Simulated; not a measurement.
TePt:
```xyz
4
Lattice="1.9846 1.1458 6.7435 -1.9846 1.1458 6.7435 0.0000 -2.2916 6.7435" Properties=species:S:1:pos:R:3 pbc="T T T"
Pt     0.0000     0.0000     7.4829
Pt     0.0000     0.0000    12.7475
Te     0.0000     0.0000     1.9725
Te     0.0000     0.0000    18.2578
```

Relaxed with r²SCAN+D4. Special points in fractions of this cell's reciprocal vectors: Γ (0.000, 0.000, 0.000); T (0.500, 0.500, 0.500); H2 (0.814, 0.186, 0.500); H0 (0.500, -0.186, 0.186); L (0.500, 0.000, 0.000); S0 (0.343, -0.343, 0.000); S2 (0.657, 0.000, 0.343); F (0.500, 0.000, 0.500).

Problem. List the band energies nearest the Fermi level at these points for the unnamed program at the r²SCAN+D4 level (PAW).

Solution. In eV from the Fermi level; about four levels below and three above (degenerate sets whole), none deeper than 8.9 eV; points with the same levels are listed once.

| k | below | above |
|---|---|---|
| Γ | -3.15 -3.15 -2.12 -2.12 -1.84 | 0.74 0.74 0.79 |
| T | -2.10 -2.10 -1.75 -1.73 | 1.29 1.29 2.10 2.10 |
| H2 | -2.17 -1.34 -1.28 -0.41 | 1.27 3.60 3.62 |
| L | -2.64 -2.11 -1.97 -1.05 | 0.32 1.48 2.18 |
| S0 | -2.19 -1.60 -0.85 -0.75 | 1.32 3.29 4.24 |
| F | -1.91 -1.70 -1.32 -1.24 | 2.61 3.97 5.13 |

Space group R-3m. The workflow started from an entry of the Crystallography Open Database (COD), which files this formula under 2 space groups. Whether it is the stable phase at ambient conditions was not checked. Symmetry was held in the r²SCAN+D4 relaxation; its stability against distortions is not shown here. The run is not spin-polarised. Scalar-relativistic: spin–orbit coupling is off unless named, which matters more the heavier the elements.

Potentials: the later of the program's two PAW sets.
